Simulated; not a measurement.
Al2O3 (corundum) was relaxed and computed twice (plane waves, PAW), once with PBE and once with r²SCAN.

```tsv
	run 1	run 2
cell	a = b = 4.759 Å, c = 12.995 Å, α = β = 90.00°, γ = 120.00°	a = 4.809 Å, b = 4.809 Å, c = 13.125 Å, α = 90.00°, β = 90.00°, γ = 120.00°
gap (eV)	7.14	5.85
ΔH_f (eV/atom)	-3.28	-2.96
```

Question: Which run used which functional?

Answer: Run 1 is r²SCAN, run 2 is PBE.

All cells were relaxed under the symmetry of their starts (and spin orders); stability against distortions was not tested throughout.

Potentials: the later of the program's two PAW sets.

The program is a plane-wave DFT code.

Formation energies count from the lowest solids of the elements computed at the same level, not from gases.
